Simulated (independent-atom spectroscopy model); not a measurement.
Calculated: angle-resolved photoelectron peak ratio of a uniform film on a substrate, with effective attenuation lengths from TPP-2M inelastic mean free paths (nominal band gaps) corrected for elastic scattering by the single-scattering albedo, Dirac-Hartree-Slater cross sections, magic-angle geometry in the dipole approximation. Angles are from the surface normal. Film Nb (8.47 g/cm³) on Si (2.33 g/cm³), photon energy 1486.7 eV, peaks Nb 3p3/2 (film) and Si 2s (substrate).

Attenuation lengths: 1.58 nm for the film peak in the film, 1.83 nm for the substrate peak in the film and 2.75 nm in the substrate.

Problem. The model is R = R∞·[1 − exp(−d/(L_f cos θ))]/exp(−d/(L_s cos θ)), with L_f and L_s the lengths of the film and substrate peaks in the film, and R∞ = 3.690 the ratio of the two bulk signals. How thick is the film?

```csv
emission angle (°),film/substrate ratio
0,4.65
10,4.75
20,5.07
30,5.70
40,6.84
45,7.75
50,9.04
55,11.0
```

Solution. d = 1.4 nm. At normal emission 1 − exp(−d/L_f) = 0.587 and exp(−d/L_s) = 0.466, which gives R ≈ 4.65.
